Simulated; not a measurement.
SiGeBN:
```
CELL_PARAMETERS angstrom
      1.62878     0.94038     5.42669
     -1.62878     0.94038     5.42669
      0.00000    -1.88076     5.42669
ATOMIC_POSITIONS crystal
  B  0.01095 0.01095 0.01095
  N  0.11030 0.11030 0.11030
  Ge 0.49113 0.49113 0.49113
  Si 0.63765 0.63765 0.63765
```

This is the r²SCAN+D4-relaxed structure.

Problem. All from r²SCAN+D4 in a plane-wave PAW code, unless another level is named. Estimate the electronic character.

Solution. metallic (no gap).

Problem. Next, the density of states at the Fermi level?

Solution. 0.19 states/eV per atom (mean over ±0.08 eV).

Space group R3m. The start of the workflow was typed in or built on a structure type; neither database checked (COD, Materials Project) lists it. Its standing as an ambient phase is unchecked. The cell was relaxed with r²SCAN+D4 under the symmetry of its start; whether a distortion lowers the energy is not shown. Its formation energy is positive at this level, so the cell may be metastable or incomplete. Scalar-relativistic: spin–orbit coupling is off unless named, which matters more the heavier the elements.

Potentials: the earlier of the program's two PAW sets. The files were generated under PBE; for other functionals the program regenerates the frozen cores, and for LDA and PBEsol the local potential too.
